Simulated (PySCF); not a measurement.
A molecule has these computed properties:

| Quantity | Value |
|---|---|
| highest occupied level (PBE/def2-TZVPD, PySCF; gas phase, geometry PBE0-D3(BJ)/def2-TZVPD) | -6.70 eV |
| mean static polarisability (PBE/def2-TZVPD, PySCF; gas phase, geometry PBE0-D3(BJ)/def2-TZVPD) | 36.4 bohr³ |
| highest occupied level (CAM-B3LYP/def2-TZVPD, PySCF; gas phase, geometry PBE0-D3(BJ)/def2-TZVPD) | -9.18 eV |
| dipole moment (PBE/def2-TZVPD, PySCF; gas phase, geometry PBE0-D3(BJ)/def2-TZVPD) | 0.00 D |
| orbital gap (CAM-B3LYP/def2-TZVPD, PySCF; gas phase, geometry PBE0-D3(BJ)/def2-TZVPD) | 9.16 eV |
| orbital gap (PBE/def2-TZVPD, PySCF; gas phase, geometry PBE0-D3(BJ)/def2-TZVPD) | 5.29 eV |
| mean static polarisability (CAM-B3LYP/def2-TZVPD, PySCF; gas phase, geometry PBE0-D3(BJ)/def2-TZVPD) | 34.8 bohr³ |
| dipole moment (CAM-B3LYP/def2-TZVPD, PySCF; gas phase, geometry PBE0-D3(BJ)/def2-TZVPD) | 0.00 D |

Problem. Identify it.
A. H2Cd (SMILES [CdH2])
B. CdSe (SMILES [Se]=[Cd])
C. H3CdN (SMILES [NH2][CdH])
D. CH3Cd (SMILES [CH3][Cd], multiplicity 2)

Solution. A, H2Cd (SMILES [CdH2]). The others differ: CdSe (SMILES [Se]=[Cd]) has dipole moment 5.22 D (PBE/def2-TZVPD, PySCF; gas phase, geometry B3LYP-D3(BJ)/def2-TZVP) and orbital gap 0.25 eV (PBE/def2-TZVPD, PySCF; gas phase, geometry B3LYP-D3(BJ)/def2-TZVP); H3CdN (SMILES [NH2][CdH]) has orbital gap 4.25 eV (PBE/def2-TZVPD, PySCF; gas phase, geometry B3LYP-D3(BJ)/def2-TZVP) and highest occupied level -5.40 eV (PBE/def2-TZVPD, PySCF; gas phase, geometry B3LYP-D3(BJ)/def2-TZVP); CH3Cd (SMILES [CH3][Cd], multiplicity 2) has dipole moment 0.10 D (PBE/def2-TZVPD, PySCF; gas phase, geometry B3LYP-D3(BJ)/def2-TZVP) and mean static polarisability 66.5 bohr³ (CAM-B3LYP/def2-TZVPD, PySCF; gas phase, geometry B3LYP-D3(BJ)/def2-TZVP).
